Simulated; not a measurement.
TaAs4Ge2:
```xyz
7
Lattice="3.7656 0.0000 0.0000 -1.8828 3.2611 0.0000 0.0000 0.0000 47.0000" Properties=species:S:1:pos:R:3 pbc="T T F"
As     0.0000     2.1741    18.4114
Ge     1.8828     1.0870    19.5541
As     1.8828     1.0870    22.0073
Ta     0.0000     0.0000    23.5000
As     1.8828     1.0870    24.9927
Ge     1.8828     1.0870    27.4459
As     0.0000     2.1741    28.5886
```
Free-standing layer in the xy plane with vacuum along z and no interaction between images.

Relaxed with PBE.

**Question.** All from the unnamed program at the PBE level (PAW), unless another level is named. Give the electronic character.

**Answer.** metallic.

**Question.** Predict the gap with spin–orbit coupling.

**Answer.** none.

**Question.** Predict the work function.

**Answer.** 4.86 eV.

Space group P-6m2 (MA2Z4 (prismatic core, outer Z over the empty site)-type). The layer was typed in or built on a layer type; whether it exists free-standing was not checked. Symmetry was held in the PBE relaxation; its stability against distortions is not shown here. The workflow began spin-polarised and lost its moments. The result is for the non-magnetic state. The cell computed holds one Ta atom, so antiferromagnetic order between Ta atoms was not within reach. Scalar-relativistic: spin–orbit coupling is off unless named, which matters more the heavier the elements.

Potentials: the later of the program's two PAW sets.
